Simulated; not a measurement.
Input file for the program:

Input:
```yaml
crystal:
  lattice:
    - [0.0, 2.5162373388, 2.5162373388]
    - [2.5162373388, 0.0, 2.5162373388]
    - [2.5162373388, 2.5162373388, 0.0]
  atoms:
    - { symbol: C, position: [0.0, 0.0, 0.0] }
    - { symbol: Y, position: [0.5, 0.5, 0.5] }
kpoints:
  mp_grid: { grid: [14, 14, 14] }
  band_path:
    path:
      - [[0.0, 0.0, 0.0], [0.5, 0.0, 0.5], [0.625, 0.25, 0.625]]  # Γ-X-U
      - [[0.375, 0.375, 0.75], [0.0, 0.0, 0.0], [0.5, 0.5, 0.5], [0.5, 0.25, 0.75], [0.5, 0.0, 0.5]]  # K-Γ-L-W-X
    npoints: 18
basis: { xc_grid: 2 }
hamiltonian:
  xc: pbesol
  pseudopotentials: { paw: { folder: ./paw }, kind: paw }
scf:
  n_extra_bands: 8
  convergence: { dr2_threshold: 0.0000000001 }
  occupations: { method: gaussian, width: 0.05 }
checkpoint: { write: metal.run }
output:
  forces: true
  stress: true
  eigenvalues: true
  cutoff_correction: 700 eV
  dos:
    e_range: [-15.0, 12.0]
    de: 0.05
    nscf_kmesh: { grid: [21, 21, 21] }
    projected: { site_lists: { cell: [C, Y] } }
```

Output (shortened):

```
Pseudopotential: C, paw, valence charge 4
Pseudopotential: Y, paw, valence charge 11
Functional definition: PBEsol
Crystal: 2 atoms, lattice volume = 31.863 Å³
Basis set: ecut = 420 eV, 609 PW (Γ), exchange–correlation on 48×48×48 points (8 copies of the dense FFT grid, shifted against one another)
Bands: 16, of which v1, the nominal top of the filled ones, is band 8 counted from 1 (7 counted from 0)
Symmetry: 48 space group operations
Space group: Fm-3m (ITA 225), of the structure as read, at distance tolerance 3.2e-5 Å
k-points: 104 of 2744
SCF iter   1: F=—  HF=-4041.930405 eV  |F-HF|=—  |Δ(HF+E_count)|=         —  Δρ=3.74e-2  dr2=6.93e-1  ethr=3.10e-3  ⟨swp⟩=5.3  Hψ=7822  notcnv=0  defer=36
preconditioner: auto → none
SCF iter   2: F=—  HF=-4041.877672 eV  |F-HF|=—  |Δ(HF+E_count)|=   5.27e-2  Δρ=2.71e-2  dr2=3.86e-1  ethr=3.10e-3  ⟨swp⟩=1.0  Hψ=2496  notcnv=0  defer=29
SCF iter   3: F=—  HF=-4041.797843 eV  |F-HF|=—  |Δ(HF+E_count)|=   7.98e-2  Δρ=3.03e-3  dr2=3.47e-3  ethr=2.58e-3  ⟨swp⟩=2.1  Hψ=2240  notcnv=0  defer=49
SCF iter   4: F=—  HF=-4041.797169 eV  |F-HF|=—  |Δ(HF+E_count)|=   6.74e-4  Δρ=3.49e-4  dr2=4.10e-5  ethr=2.31e-5  ⟨swp⟩=1.6  Hψ=2002  notcnv=0  defer=217
SCF iter   5: F=—  HF=-4041.797176 eV  |F-HF|=—  |Δ(HF+E_count)|=   6.57e-6  Δρ=6.63e-5  dr2=4.23e-7  ethr=2.73e-7  ⟨swp⟩=2.1  Hψ=2162  notcnv=0  defer=217
SCF iter   6: F=—  HF=-4041.797177 eV  |F-HF|=—  |Δ(HF+E_count)|=   5.56e-7  Δρ=6.40e-6  dr2=1.18e-8  ethr=2.82e-9  ⟨swp⟩=2.4  Hψ=1979  notcnv=0  defer=217
SCF iter   7: F=-4041.797177 eV  HF=-4041.797177 eV  |F-HF|=1.82e-12  |Δ(HF+E_count)|=   2.08e-9  Δρ=3.88e-7  dr2=3.27e-11  ethr=1.00e-12  ⟨swp⟩=7.6  Hψ=7663  notcnv=0
SCF 1 converged in 7 iterations: F = -4041.797177 eV  dr2 = 3.27e-11
NSCF: frozen V_eff on 110 k-points
NSCF: frozen V_eff on 286 k-points
SCF converged after 7 iterations
Free energy (F): -4041.797177 eV
Harris-Foulkes:  -4041.797177 eV  (|F-HF|=1.82e-12)
Internal energy: -4041.795605 eV  (E = F + TS)
E sigma→0 (E₀):  -4041.796391 eV
Entropy (-TS):   -0.001571 eV (-0.786 meV/atom)
Estimated correction to a cutoff of 700 eV: -0.001815 eV
Fermi energy:    10.442948 eV
--- Per-component energies (eV) ---
  E_band       = -66.789961
  E_kinetic    = 400.264964
  E_local      = -540.242434  (includes V_loc(G=0)·N_el)
  E_nonlocal   = 51.752072
  E_hartree    = 165.388045
  E_xc         = -224.364958
  E_vxc        = -263.287325  (∫ρ·V_xc dr)
  E_paw        = -2858.924040  (= ΣΔE_a)
  E_vpaw       = -46.053474  (= ΣTr[D̂ρ^β])
  E_aug_tail   = 0.000037  (compensation charges beyond the density's cutoff)
  E_ewald      = -1035.839164
  E_core_change = 0.169874  (= ΣΔE_core)
  E_smearing   = -0.001571  (= −TS)
  E_closure    = 0.000000  (closes the sum)
  Σ components = -4041.797177   (vs F -4041.797177, Δ=0.00e0)
  [band-id]    e_kinetic+e_local+e_nonlocal+2·e_hartree+e_vxc+e_vpaw+e_augmentation_tail = -66.790071   (vs E_band -66.789961, Δ=-1.10e-4)
--- Forces (eV/Å), atoms counted from 1 ---
  atom   1  C      0.00000000     0.00000000     0.00000000
  atom   2  Y      0.00000000     0.00000000     0.00000000
  max |Σ_I F_I| component: 0.0 eV/Å
--- Stress (GPa, compression-positive) ---
       -0.000372       0.000000       0.000000
        0.000000      -0.000372       0.000000
        0.000000       0.000000      -0.000372
  P = ⅓ Tr σ = -0.0004 GPa (-0.004 kbar)
--- Band table (eV; the first three rows and the last of 104) ---
  k-point 0: bands = ["-29.7742", "-9.5655", "-9.5655", "-9.5655", "0.9606", "12.0608", "12.0608", "12.0608", "13.7960", "13.7960", "13.7960", "15.5477", "15.5477", "16.8664", "21.0985", "32.4470"]
  k-point 1: bands = ["-29.7700", "-9.6109", "-9.5690", "-9.5690", "1.0590", "11.6267", "11.7805", "11.7805", "13.9435", "13.9435", "13.9553", "15.8957", "15.8957", "17.1222", "21.4162", "31.1854"]
  k-point 2: bands = ["-29.7582", "-9.7353", "-9.5789", "-9.5789", "1.3386", "10.7272", "11.2001", "11.2001", "14.1964", "14.3024", "14.3024", "16.7496", "16.7496", "17.7601", "22.2707", "29.4197"]
  k-point 103: bands = ["-29.6603", "-10.0910", "-9.9972", "-9.8609", "2.4146", "9.5157", "9.7381", "9.8343", "14.4930", "15.8271", "18.3605", "18.6774", "19.1423", "23.1008", "23.3926", "24.4178"]
```

Cost: about 20 core-seconds (a rough figure) on shared cores.

The start of the workflow was typed in or built on a structure type; the Crystallography Open Database copy checked does not list it. Whether it is the stable phase at ambient conditions was not checked. Symmetry was held in the PBEsol relaxation; of distortions, only those at the zone centre were tested. The run is not spin-polarised. Spin–orbit coupling is left out wherever it is not named.

Potentials: the earlier of the program's two PAW sets. The files were generated under PBE; for other functionals the program regenerates the frozen cores, and for LDA and PBEsol the local potential too.

The program is a plane-wave DFT code.
